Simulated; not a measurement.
SnO$_{2}$ (anatase, space group No. 141) under volume change, the unnamed program at the LDA level (PAW), shape and atoms relaxed at each volume.

```json
[
 {"V (Å³/atom)": "12.180", "E − E(relaxed) (meV/atom)": "63.6", "P (GPa)": "18.00", "gap on the k-mesh (eV)": "2.53"},
 {"V (Å³/atom)": "12.582", "E − E(relaxed) (meV/atom)": "27.1", "P (GPa)": "11.30", "gap on the k-mesh (eV)": "2.27"},
 {"V (Å³/atom)": "12.983", "E − E(relaxed) (meV/atom)": "6.4", "P (GPa)": "5.29", "gap on the k-mesh (eV)": "2.00"},
 {"V (Å³/atom)": "13.385", "E − E(relaxed) (meV/atom)": "0.0", "P (GPa)": "0.00", "gap on the k-mesh (eV)": "1.74"},
 {"V (Å³/atom)": "13.786", "E − E(relaxed) (meV/atom)": "5.8", "P (GPa)": "-4.54", "gap on the k-mesh (eV)": "1.47"},
 {"V (Å³/atom)": "14.188", "E − E(relaxed) (meV/atom)": "22.2", "P (GPa)": "-8.39", "gap on the k-mesh (eV)": "1.22"},
 {"V (Å³/atom)": "14.589", "E − E(relaxed) (meV/atom)": "47.4", "P (GPa)": "-11.62", "gap on the k-mesh (eV)": "0.99"}
]
```

Problem. What does a third-order Birch–Murnaghan fit give for V₀, B₀ and B′?

Solution. V₀ = 13.39 Å³/atom, B₀ = 160 GPa, B′ = 3.7.

Problem. How does the gap respond to pressure near equilibrium?

Solution. dE_g/d ln V ≈ -8.7 eV, so dE_g/dP = −(dE_g/d ln V)/B₀ ≈ 54 meV/GPa (for the gap sampled on this mesh).

Space group I4_1/amd (anatase). The first step of the workflow began from a Materials Project structure, measured or hypothetical; the Crystallography Open Database copy checked does not list it. It is not the phase usual at ambient conditions (space group No. 136). Symmetry was held in the LDA relaxation; its stability against distortions is not shown here. Scalar-relativistic: spin–orbit coupling is off unless named, which matters more the heavier the elements.

Potentials: the later of the program's two PAW sets.
